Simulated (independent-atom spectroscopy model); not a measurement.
Ion backscattering of Nb₄O₅

Material: Nb₄O₅, density 6.869 g/cm³ (from a DFT-relaxed cell). Simulated ion backscattering from a thin film (Rutherford cross sections with L'Ecuyer screening, mean atomic weights, no energy loss or resonances); ideal resolution, and atoms about as light as the ion give no peak.

Conditions: 2 MeV ⁴He ions, scattering angle 170°.

| energy (keV) | assignment | relative intensity | kinematic factor | cross section (b/sr) |
| --- | --- | --- | --- | --- |
| 725 | O | 4.2 | 0.3625 | 0.0741 |
| 1685 | Nb | 100.0 | 0.8427 | 2.19 |

Q: How do the shares of the listed intensity compare with the atomic fractions?

A: Nb: 95.9 % of the intensity, 44.4 % of the atoms; O: 4.1 % of the intensity, 55.6 % of the atoms. The Rutherford cross section grows roughly as Z².
